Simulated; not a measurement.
CaTiHO2 in space group P4/mmm (No. 123; Ca on 1d, Ti on 1a, O on 2f, H on 1b), a = b = 3.8978 Å, c = 3.5316 Å, α = β = γ = 90.00°.

This is the PBEsol-relaxed structure.

Task: All from DFT-PBEsol with PAW potentials, unless another level is named. Predict the electronic character.

Result: metallic (no gap).

Task: Next, the formation energy from the elements (no fitted shifts)?

Result: -219 kJ/mol of atoms.

Task: And the density of states at the Fermi level?

Result: 0.33 states/eV per atom (mean over ±0.08 eV).

The start of the workflow was typed in or built on a structure type; neither database checked (COD, Materials Project) lists it. Its standing as an ambient phase is unchecked. Symmetry was held in the PBEsol relaxation; whether a distortion lowers the energy is not shown. The workflow began spin-polarised and lost its moments. The cell computed holds one magnetic atom, so no antiferromagnetic order was within reach. The compound may be a true metal, but semilocal functionals without U, or a wrong spin order, can also close a gap. The references are the lowest solids computed at this level, not always the standard phases (solids in place of the gases).

Potentials: the earlier of the program's two PAW sets. The files were generated under PBE; for other functionals the program regenerates the frozen cores, and for LDA and PBEsol the local potential too.
